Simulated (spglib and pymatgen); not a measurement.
```cif
data_Ba3O9Ti3
_chemical_formula_sum 'Ba3 Ti3 O9'
_space_group_name_H-M_alt 'R3m :H'
_space_group_IT_number 160
_space_group_name_Hall 'R 3 -2"'
_cell_length_a 5.69651
_cell_length_b 5.69651
_cell_length_c 7.00668
_cell_angle_alpha 90.000
_cell_angle_beta 90.000
_cell_angle_gamma 120.000
loop_
_atom_site_label
_atom_site_type_symbol
_atom_site_symmetry_multiplicity
_atom_site_Wyckoff_symbol
_atom_site_fract_x
_atom_site_fract_y
_atom_site_fract_z
_atom_site_occupancy
Ba1 Ba 3 a 0.00000 0.00000 0.00014 1
Ti1 Ti 3 a 0.00000 0.00000 0.51333 1
O1 O 9 b 0.16974 0.33949 0.31921 1
```

Problem. Treat the ions as point charges Ba +2, Ti +4, O -2: what are the Madelung potentials and the lattice sum per formula unit?

Solution. Ewald energy -177.79 eV per BaTiO3 (-17154 kJ/mol). Potentials: Ba (3a) -19.22 V, Ti (3a) -44.45 V, O (9b) 23.22 V (zero of potential: the cell average). This is the point-charge term alone, without repulsion, polarisation or covalency.

Structure: Materials Project mp-5020, relaxed with DFT. By spglib and pymatgen, symprec 0.01 Å.
